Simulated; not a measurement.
A plane-wave DFT run (scalar-relativistic PAW potentials unless the input names others): input and command.

```yaml
crystal:
  lattice:
    - [4.134, 0.0, 0.0]
    - [0.0, 2.945, 2.9485]
    - [0.0, -2.945, 2.9485]
  atoms:
    - { symbol: Zr, position: [0.5, 0.469, 0.469] }
    - { symbol: Pb, position: [0.0120948234, 0.0, 0.0] }
    - { symbol: O, position: [0.5, 0.482, 0.962] }
    - { symbol: O, position: [0.5, 0.962, 0.482] }
    - { symbol: O, position: [0.0, 0.48, 0.48] }
basis:
  ecutwfc: 420
  precision: f64
kpoints:
  mp_grid: { grid: [8, 8, 8] }
hamiltonian:
  xc: pbesol
scf:
  occupations: { method: gaussian, width: 0.05 }
  mixing: { preconditioner: ldos }
  eigensolver: { kind: davidson }
output:
  forces: true
  eigenvalues: true
  stress: true
```

```bash
dft run input.yaml --threads 1 --pin off --max-ram 2560MiB --backend cpu --events-out ev --progress --plain --runs-dir out
```

Abridged log:
```
Basis set: ecut = 420 eV, 1365 PW (Γ), exchange–correlation on 60×60×60 points (8 copies of the dense FFT grid, shifted against one another)
Bands: 27, of which v1, the nominal top of the filled ones, is band 22 counted from 1 (21 counted from 0)
Symmetry: 2 space group operations
k-points: 150 of 512 (time reversal used)
SCF iter   1: F=—  HF=-17570.771912 eV  |F-HF|=—  |Δ(HF+E_count)|=         —  Δρ=1.71e-2  dr2=1.88e-1  ethr=1.77e-3  ⟨swp⟩=5.5  Hψ=17924  notcnv=0
SCF iter   2: F=—  HF=-17571.056699 eV  |F-HF|=—  |Δ(HF+E_count)|=   2.85e-1  Δρ=4.61e-2  dr2=1.35e0  ethr=4.28e-4  ⟨swp⟩=5.8  Hψ=14341  notcnv=0  defer=14  recentre
SCF iter   3: F=—  HF=-17570.729199 eV  |F-HF|=—  |Δ(HF+E_count)|=   3.28e-1  Δρ=1.11e-3  dr2=7.26e-4  ethr=1.65e-6  ⟨swp⟩=3.1  Hψ=23157  notcnv=0  defer=1
SCF iter   4: F=—  HF=-17570.729101 eV  |F-HF|=—  |Δ(HF+E_count)|=   9.77e-5  Δρ=4.09e-4  dr2=1.13e-4  ethr=1.65e-6  ⟨swp⟩=3.2  Hψ=8419  notcnv=0
automatic band count: iteration 4 solves 26 bands in place of 27: the levels show a gap, and the empty bands left out lie too high to hold charge; the band table lists the bands solved (type scf.n_extra_bands for more)
SCF iter   5: F=—  HF=-17570.729092 eV  |F-HF|=—  |Δ(HF+E_count)|=   8.61e-6  Δρ=2.70e-4  dr2=4.72e-5  ethr=2.57e-7  ⟨swp⟩=4.4  Hψ=9509  notcnv=0
SCF iter   6: F=—  HF=-17570.729140 eV  |F-HF|=—  |Δ(HF+E_count)|=   4.77e-5  Δρ=9.40e-5  dr2=5.55e-6  ethr=1.07e-7  ⟨swp⟩=3.0  Hψ=7680  notcnv=0
SCF iter   7: F=—  HF=-17570.729140 eV  |F-HF|=—  |Δ(HF+E_count)|=   6.08e-8  Δρ=1.53e-5  dr2=1.01e-7  ethr=1.26e-8  ⟨swp⟩=4.6  Hψ=9459  notcnv=0
SCF iter   8: F=-17570.729140 eV  HF=-17570.729140 eV  |F-HF|=3.61e-8  |Δ(HF+E_count)|=   2.18e-8  Δρ=7.59e-6  dr2=4.25e-8  ethr=2.30e-10  ⟨swp⟩=4.5  Hψ=10222  notcnv=0
SCF 1 converged in 8 iterations: F = -17570.729140 eV  dr2 = 4.25e-8
  Residual-converged pass: ⟨swp⟩=3.1  Hψ=8871  notcnv=0  max |occ|·‖R‖ = 6.7e-6 eV (tolerance 6.7e-6 eV) dr2=4.33e-8  dr2_onsite=2.13e-9  max |Δocc| = 2.8e-236
SCF converged after 8 iterations
Free energy (F): -17570.729140 eV
Harris-Foulkes:  -17570.729140 eV  (|F-HF|=3.61e-8)
Internal energy: -17570.729140 eV  (E = F + TS)
E sigma→0 (E₀):  -17570.729140 eV
Fermi energy:    10.606783 eV
--- Forces (eV/Å), atoms counted from 1 ---
  atom   1  Zr     0.11622102     0.00000000     0.07614584
  atom   2  Pb     0.03573060     0.00000000    -0.16697511
  atom   3  O     -0.09440199    -0.88135000     0.31666035
  atom   4  O     -0.09440199     0.88135000     0.31666035
  atom   5  O      0.03685817     0.00000000    -0.54247927
--- Stress (GPa, compression-positive) ---
       -0.173283       0.000000       0.204967
        0.000000      -2.418253       0.000000
        0.204967       0.000000      -1.805795
  P = ⅓ Tr σ = -1.4658 GPa (-14.658 kbar)
```

Apart from outputs and empty bands, the input differs from a reference run on usual settings in hamiltonian.xc: "lda" → "pbesol"; scf.mixing.preconditioner: not typed → "ldos"; scf.eigensolver.kind: not typed → "davidson"; basis.precision: not typed → "f64". The reference, at the same geometry (not necessarily relaxed), gave pressure -5.50 GPa, largest force 0.937 eV/Å, gap on the mesh 2.28 eV. This run converged in 8 SCF iterations (reference: 6) with a total energy on another zero, pressure -1.47 GPa, largest force 0.941 eV/Å, gap on the mesh 2.30 eV.

Time: 57 s on 1 thread of Arm Neoverse V1 (shared host), peak memory 0.44 GiB.